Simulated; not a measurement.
## Computed properties of SiO2

SiO₂:
```yaml
crystal:
  lattice:
    - [5.02842, 0.00000, 0.00000]
    - [0.00000, 5.02842, 0.00000]
    - [0.00000, 0.00000, 7.01050]
  atoms:
    - { symbol: Si, position: [0.20197, 0.20197, 0.00000] }
    - { symbol: Si, position: [0.29803, 0.70197, 0.75000] }
    - { symbol: Si, position: [0.79803, 0.79803, 0.50000] }
    - { symbol: Si, position: [0.70197, 0.29803, 0.25000] }
    - { symbol: O, position: [0.60185, 0.73960, 0.67830] }
    - { symbol: O, position: [0.76040, 0.10185, 0.42830] }
    - { symbol: O, position: [0.39815, 0.26040, 0.17830] }
    - { symbol: O, position: [0.23960, 0.89815, 0.92830] }
    - { symbol: O, position: [0.10185, 0.76040, 0.57170] }
    - { symbol: O, position: [0.26040, 0.39815, 0.82170] }
    - { symbol: O, position: [0.89815, 0.23960, 0.07170] }
    - { symbol: O, position: [0.73960, 0.60185, 0.32170] }
```

Space group P4_32_12 (No. 96); conventional cell a = 5.0284 Å, b = 5.0284 Å, c = 7.0105 Å, α = 90.00°, β = 90.00°, γ = 90.00°.

Method: DFT-PBEsol with PAW potentials. Structure relaxed to zero pressure with the same functional. Other levels are named where they apply.

Cell and energy:

```json
{
  "volume_per_atom": "14.77 Å³",
  "density": "2.25 g/cm³",
  "Formation energy from the elements (no fitted shifts)": "-2807 meV/atom"
}
```

Electronic structure:

```json
{
  "band_gap": "5.57 eV (direct)",
  "valence_band_maximum": "at Γ",
  "conduction_band_minimum": "at Γ",
  "electron_effective_mass": "0.54 mₑ (isotropic)",
  "hole_effective_mass": "1.6, 1.9, 1.9 mₑ (principal values)",
  "HSE06 gap on the PBEsol cell": "7.40 eV"
}
```

Mechanics:

```json
{
  "Bulk modulus (Birch–Murnaghan fit)": "13.2 GPa",
  "Pressure derivative B′": "3.3",
  "Elastic constants (relaxed ions, GPa)": "C11 = 52.2, C12 = 3.1, C13 = -8.1, C33 = 43.8, C44 = 70.3, C66 = 26.0",
  "mechanical_stability": "stable (all eigenvalues of C positive)",
  "hill_bulk_and_shear_moduli": "13.3 and 39.5 GPa",
  "Young's modulus": "59.6 GPa",
  "Poisson's ratio": "-0.25",
  "debye_temperature_from_the_elastic_constants": "543 K"
}
```

Dielectric response:

```json
{
  "Electronic dielectric constant ε∞ (DFPT)": "2.28 (xx = yy), 2.27 (zz)",
  "Static dielectric constant ε0 (ions relaxed, cell fixed)": "4.15 (xx = yy), 3.94 (zz)",
  "Born charges (a third of the trace)": "Si +3.34, O -1.67 e"
}
```

Phonons:

```json
{
 "Highest zone-centre frequency (without LO–TO term)": "1177 cm⁻¹",
 "zone_centre_stability": "no imaginary mode at Γ",
 "dynamical_stability_on_the_path": "stable (no imaginary branch)",
 "zero_point_energy": "101.6 meV/atom",
 "Vibrational entropy at 300 K": "15.2 J/(K·mol of atoms)"
}
```

The workflow started from a Materials Project entry (that database holds measured and hypothetical structures alike); the Crystallography Open Database files this formula in space group No. 96, but the cells were not matched. It is not the phase usual at ambient conditions (space group No. 92, 152, 154). The cell was relaxed with PBEsol under the symmetry of its start. The references are the lowest solids computed at this level, not always the standard phases (solids in place of the gases).

Potentials: the earlier of the program's two PAW sets. The files were generated under PBE; for other functionals the program regenerates the frozen cores, and for LDA and PBEsol the local potential too.
